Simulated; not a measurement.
FeS2 (marcasite type, space group Pnnm)

```
FeS2
1.0
    4.36746     0.00000     0.00000
    0.00000     5.33315     0.00000
    0.00000     0.00000     3.34448
Fe S
2 4
Direct
  0.50000   0.50000   0.50000
  0.00000   0.00000   0.00000
  0.70718   0.87440   0.50000
  0.20718   0.62560   0.00000
  0.79282   0.37440   0.00000
  0.29282   0.12560   0.50000
```

The slice is a (010) plane (indices of the conventional cell) through the point (0.000, 0.000, 0.000) (fractional), spanned by u = [001] and v = [100] in vectors of this cell: u (3.34 Å) and v (4.37 Å, at 90° to u). It covers one period; positions are fractions (u, v).

Calculation: PBEsol (plane waves to 420 eV, PAW, scalar-relativistic). k mesh 8×6×10. Near the nuclei the fields are pseudised (PAW); where an atom keeps semicore shells as valence, they peak there. FeS2 is run without spin polarisation. FeS2 was relaxed with its symmetry unable to fall. Relaxed FeS2 has the space group of a phase filed in the COD or a table of measured cells, and wasn't matched to it further. The PAW data are the program's earlier set.

Three fields on this plane, each scaled to ten steps between its own extremes (0 low, 9 high; the total valence density on a logarithmic scale, the potential cut 8 eV below its top; x marks points blanked near nuclei; v = 0 in the bottom row):

Map A
```
|xxxx97666679xxx|
|xxxx88777788xxx|
|xxx9889999889xx|
|x98889xxxx98889|
|66678xxxxxx8766|
|44578xxxxxx8754|
|234679xxxx97643|
|113568xxxx86531|
|002467999976420|
|001357999975310|
|002467999976420|
|113568xxxx86531|
|234679xxxx97643|
|44578xxxxxx8754|
|66678xxxxxx8766|
|x98889xxxx98889|
|xxx9889999889xx|
|xxxx88777788xxx|
|xxxx97666679xxx|
|xxxxx765567xxxx|
```

Map B
```
|xxxx22333322xxx|
|xxxx24666642xxx|
|xxx1488888841xx|
|x21379xxxx97312|
|22369xxxxxx9632|
|22479xxxxxx9742|
|113689xxxx98631|
|002468xxxx86420|
|000246899864200|
|000136899863100|
|000246899864200|
|002468xxxx86420|
|113689xxxx98631|
|22479xxxxxx9742|
|22369xxxxxx9632|
|x21379xxxx97312|
|xxx1488888841xx|
|xxxx24666642xxx|
|xxxx22333322xxx|
|xxxxx121121xxxx|
```

Map C
```
|xxxx03555530xxx|
|xxxx02222220xxx|
|xxx0000000000xx|
|x00110xxxx01100|
|34441xxxxxx1444|
|77750xxxxxx0577|
|988620xxxx02688|
|998730xxxx03789|
|999752000025799|
|999763000036799|
|999752000025799|
|998730xxxx03789|
|988620xxxx02688|
|77750xxxxxx0577|
|34441xxxxxx1444|
|x00110xxxx01100|
|xxx0000000000xx|
|xxxx02222220xxx|
|xxxx03555530xxx|
|xxxxx356653xxxx|
```

Assign the maps to these fields: electron localisation function (ELF); valence electron density; electrostatic potential energy of an electron, from the cell's mean.

A is the valence electron density; B is the electron localisation function (ELF); C is the electrostatic potential energy of an electron, from the cell's mean.
